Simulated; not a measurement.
AlB$_{2}$ (space group P6/mmm)

```
AlB2
1.0
    3.00790     0.00000     0.00000
   -1.50395     2.60492     0.00000
    0.00000     0.00000     3.28978
Al B
1 2
Direct
  0.00000   0.00000   0.00000
  0.66667   0.33333   0.50000
  0.33333   0.66667   0.50000
```

The slice is a (-1 1 0 2) plane (indices of the conventional cell) through the point (0.000, 0.000, 0.000) (fractional), spanned by u = [110] and v = [1 -1 1] in vectors of this cell: u (3.01 Å) and v (6.16 Å, at 90° to u). It covers one period; positions are fractions (u, v).

The numbers are results of PBE (plane waves to 420 eV, PAW, scalar-relativistic), not measurements. k mesh 18×18×14. These are valence fields of a PAW run, semicore shells included where kept as valence: close to a nucleus they are smooth pseudo fields. AlB2 was relaxed with its symmetry unable to fall.

Q: Sketch the electrostatic potential energy of an electron, from the cell's mean on this plane as a map.

A: 
| v \ u | 0.00 | 0.14 | 0.29 | 0.43 | 0.57 | 0.71 | 0.86 |
|---|---|---|---|---|---|---|---|
| 0.96 | x | x | <0.0 | 6.9 | 6.9 | <0.0 | x |
| 0.86 | <0.0 | <0.0 | 5.8 | 8.1 | 8.1 | 5.8 | <0.0 |
| 0.75 | 4.8 | 6.6 | 7.7 | 5.3 | 5.3 | 7.7 | 6.6 |
| 0.64 | x | x | 5.5 | 6.4 | 6.4 | 5.5 | x |
| 0.54 | x | 1.8 | 7.4 | 8.3 | 8.3 | 7.4 | 1.8 |
| 0.43 | x | x | 6.3 | 7.9 | 7.9 | 6.3 | x |
| 0.32 | x | <0.0 | 6.1 | 5.6 | 5.6 | 6.1 | <0.0 |
| 0.21 | 5.9 | 7.2 | 8.0 | 6.2 | 6.2 | 8.0 | 7.2 |
| 0.11 | x | <0.0 | 2.8 | 8.0 | 8.0 | 2.8 | <0.0 |
| 0.00 | x | x | <0.0 | 6.6 | 6.6 | <0.0 | x |

Values: electrostatic potential energy of an electron, from the cell's mean, in eV. Points within 0.7 Å of a nucleus are blanked (x), as the pseudised field means little there. Values under 0 eV are set to 0. The zero, the cell's mean, hangs on the PAW cores.
